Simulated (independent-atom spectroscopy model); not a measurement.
Simulated ion backscattering from a thin film (Rutherford cross sections with L'Ecuyer screening, mean atomic weights, no energy loss or resonances); ideal resolution, and atoms about as light as the ion give no peak. Conditions: 2 MeV ⁴He ions, scattering angle 120°.

Problem. Which composition gives this spectrum?

```
energy (keV)  relative intensity
        1655                13.9
        1721                81.2
        1827               100.0
```

In this model the signal per atom, relative to the largest, is 0.279 for the peak at 1655, 0.406 for the peak at 1721, 1.00 for the peak at 1827.

A. CsCu₂Br₃
B. Cs₂CuBr₃
C. Cs₂CuBr₄
D. CsCuBr₃

Solution. C. Assignments: 1655 Cu, 1721 Br, 1827 Cs. Intensity over signal per atom gives Cu 13.9/0.279 ≈ 50, Br 81.2/0.406 ≈ 200, Cs 100.0/1.00 ≈ 100, in the ratio 1 : 4 : 2.
